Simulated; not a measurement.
Structure relaxation, CsAu

The start is a database structure of CsAu (Materials Project). A full variable-cell relaxation at zero pressure is run with r2SCAN (plane waves to 500 eV, PAW, scalar-relativistic). First-step values are on the input's coarse k-mesh.

Input (later rounds restart from its end on a renewed k-mesh):
Input:
```yaml
crystal:
  lattice:
    - [4.28285, 0, 0]
    - [0, 4.28285, 0]
    - [0, 0, 4.28285]
  atoms:
    - { symbol: Cs, position: [0, 0, 0] }
    - { symbol: Au, position: [0.5, 0.5, 0.5] }
basis: { ecutwfc: 500, ecutrho_ratio: 4, xc_grid: 4, fft_grid_basis: typed }
kpoints: { mp_grid: { grid: [8, 8, 8] } }
hamiltonian:
  xc: r2scan
  dispersion: none
  pseudopotentials: { kind: paw }
scf: { occupations: { method: fermi_dirac, width: 0.05 } }
relax: { f_tol: 0.01, max_steps: 100, cell: { stress_tol: 0.02 } }
output: { forces: true, stress: true }
```

```yaml
outcome: The space group stays Pm-3m (No. 221) (the run could not lower it); the end is CsCl type, with 2 atoms in the primitive cell
band_gap_at_the_end: 1.32 eV, indirect (valence top at R, conduction bottom at X) (no spin-orbit coupling)
optimiser_moves: 2
```

Relaxed structure:

Space group Pm-3m (No. 221); a = 4.2745 Å, b = 4.2745 Å, c = 4.2745 Å, α = 90.00°, β = 90.00°, γ = 90.00°

| atom | site | symmetry | x | y | z |
|---|---|---|---|---|---|
| Cs | 1a | m-3m | 0.0000 | 0.0000 | 0.0000 |
| Au | 1b | m-3m | 0.5000 | 0.5000 | 0.5000 |

Final values are on a 11×11×11 k-mesh of the relaxed cell. No spin polarisation in the result. Spin-orbit coupling is missing; with elements this heavy it can move band edges by tenths of an eV or more.

The run could not lose the symmetry of its start; a randomly shaken copy of 2 atoms returns to this structure.

All atoms sit on sites fixed by symmetry, so only the cell could relax.
